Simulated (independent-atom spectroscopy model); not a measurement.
**X-ray reflectivity of VO₂ / Zr / InP**

Model calculation of the specular X-ray reflectivity by Parratt recursion with Névot-Croce roughness and Henke factors; no beam divergence or background; θ is the grazing angle of incidence, not 2θ. Photon energy 10000 eV; layers from the top.

| layer | density (g/cm³) | thickness (nm) | roughness of its top (nm) |
| --- | --- | --- | --- |
| VO₂ | 4.41 | 5.27 | 0.72 |
| Zr | 5.59 | 2.12 | 0.71 |
| InP | 4.81 | substrate | 0.42 |

(θ (°), log₁₀ R): (0.100, -0.02), (0.150, -0.03), (0.200, -0.05), (0.250, -0.43), (0.300, -1.12), (0.350, -1.62), (0.400, -2.09), (0.450, -2.51), (0.500, -2.80), (0.550, -2.91), (0.600, -2.94), (0.650, -3.00), (0.700, -3.10), (0.750, -3.25), (0.800, -3.46), (0.850, -3.74), (0.900, -4.08), (0.950, -4.48), (1.000, -4.78), (1.050, -4.80), (1.100, -4.72), (1.150, -4.69), (1.200, -4.74), (1.250, -4.87), (1.300, -5.07), (1.350, -5.35), (1.400, -5.71), (1.450, -6.10), (1.500, -6.28), (1.550, -6.21), (1.600, -6.14), (1.650, -6.16), (1.700, -6.27), (1.750, -6.48), (1.800, -6.81), (1.850, -7.35), (1.900, -8.56), (1.950, -8.23), (2.000, -7.58), (2.050, -7.36), (2.100, -7.32), (2.150, -7.38), (2.200, -7.52), (2.250, -7.74), (2.300, -8.04), (2.350, -8.35), (2.400, -8.53), (2.450, -8.52), (2.500, -8.46), (2.550, -8.45)

The reflectivity stays below one half from 0.25° on. Away from its ends the grid shows 4 minima deeper than 0.02 in log₁₀ R, and log₁₀ R is -8.4 at 2.55°.
